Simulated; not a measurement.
Na$_{2}$S (anti-fluorite, space group No. 225) at seven volumes, plane-wave PAW r²SCAN, scaled uniformly. One row is withheld.

```json
[
 {"V (Å³/atom)": "20.934", "P (GPa)": "3.55", "gap on the k-mesh (eV)": "3.44"},
 {"V (Å³/atom)": "21.624", "P (GPa)": "2.17", "gap on the k-mesh (eV)": "3.31"},
 {"V (Å³/atom)": "22.314", "P (GPa)": "1.00", "gap on the k-mesh (eV)": "3.20"},
 {"V (Å³/atom)": "23.004", "P (GPa)": "0.00", "gap on the k-mesh (eV)": "3.09"},
 {"V (Å³/atom)": "23.694", "P (GPa)": "-0.85", "gap on the k-mesh (eV)": "2.99"},
 {"V (Å³/atom)": "24.384", "P (GPa)": "-1.58", "gap on the k-mesh (eV)": "2.89"},
 {"V (Å³/atom)": "25.075", "P (GPa)": "?", "gap on the k-mesh (eV)": "?"}
]
```

Problem. Fit the shown pressures and predict the withheld one.

Solution. P = (3/2)B₀(x^(7/2) − x^(5/2))[1 + (3/4)(B′ − 4)(x − 1)] with x = (V₀/V)^(2/3). Least squares on the six rows gives V₀ = 23.004 Å³/atom, B₀ = 30.7 GPa, B′ = 4.30. At V = 25.075, x = 0.9442 and P = -2.20 GPa. The run itself gave -2.20 GPa.

Problem. Do the same for the gap.

Solution. A parabola in y = ln(V/V₀) gives E_g = 3.09 + (-3.5)y + (2)y² eV; at y = 0.0862 that is 2.80 eV. The run gave 2.80 eV.

Space group Fm-3m (anti-fluorite). Symmetry was held in the r²SCAN relaxation.

Potentials: the later of the program's two PAW sets.
